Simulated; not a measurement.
Starting cell, VN (rock salt):

```
VN
1.0
    0.00000     2.05840     2.05840
    2.05840     0.00000     2.05840
    2.05840     2.05840     0.00000
N V
1 1
Direct
  0.00000   0.00000   0.00000
  0.50000   0.50000   0.50000
```

Scan: atom 2 (V, nearest neighbour N at 2.058 Å; its periodic images, 2.9 Å or more away, move with it) is displaced along Cartesian [111], direction (0.577, 0.577, 0.577) in Cartesian axes, by s. The other atoms stay.

These are PBE (plane waves to 420 eV, PAW, scalar-relativistic) values and carry that method's errors. k mesh 16×16×16 (Γ-centred), Fermi-Dirac smearing 0.05 eV. The energy includes the smearing's −TS. With partly filled bands, energies and forces of such displacements shift with the k mesh and the smearing. VN is run without spin polarisation. VN was relaxed with its symmetry unable to fall. ΔE is measured from the undisplaced structure. The last digit holds for this mesh only.

```csv
s (Å),ΔE (meV/cell)
-0.410,593.0
-0.328,364.8
-0.246,198.2
-0.164,79.5
-0.082,17.5
0.000,0.0
0.082,17.5
0.164,79.5
0.246,198.2
0.328,364.8
0.410,593.0
```

What force constant k = d²E/ds² at s = 0 does the table give?

5.0 eV/Å². It is the second difference of the nearest points, corrected with the next pair.

With k = 5.00 eV/Å² from the forces, is the well harmonic out to s = 0.410 Å?

½ks² = 420 meV/cell against the computed 593 meV/cell, so the well is stiffer than harmonic there.

(A displaced cell: forces are minus the slopes of the energy, force constants its curvatures, and phonons follow from these.)
